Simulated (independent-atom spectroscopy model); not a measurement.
## Microprobe k-ratios of LiGaSi₂O₆

Material: LiGaSi₂O₆, density 3.59 g/cm³ (from a DFT-relaxed cell). k-ratios are calculated against notional pure-element standards by Monte Carlo with 8000 tracks; absorption is included, secondary fluorescence is not, and H to Be give no line. Absorption of lines under 1 keV comes from tables that are poor there, so their k-ratios are uncertain by tens of per cent; lines near an edge of the matrix are ill-defined too.

Input settings:

```yaml
task: "epma"
elements: ["Li", "Ga", "Si", "O"]
counts: [1, 1, 2, 6]
density: 3.59   # g/cm^3
beam_energy: 20.0   # keV
take_off_angle: 52.5   # deg
```

Beam 20 keV at normal incidence, take-off angle 52.5°.

```tsv
line	mass share (%)	k-ratio	k / mass fraction	escaping fraction	mean depth (nm)
Ga Kα	30.5	0.252	0.83	0.99	560
Si Kα	24.5	0.161	0.66	0.58	850
O Kα	42.0	0.203	0.48	0.26	920
```

Run: 0.65 s of CPU time on 1 thread of Intel(R) Xeon(R) Processor @ 2.60GHz (shared host), peak memory 0.87 GiB. The time includes the standards where they had not yet been cached.
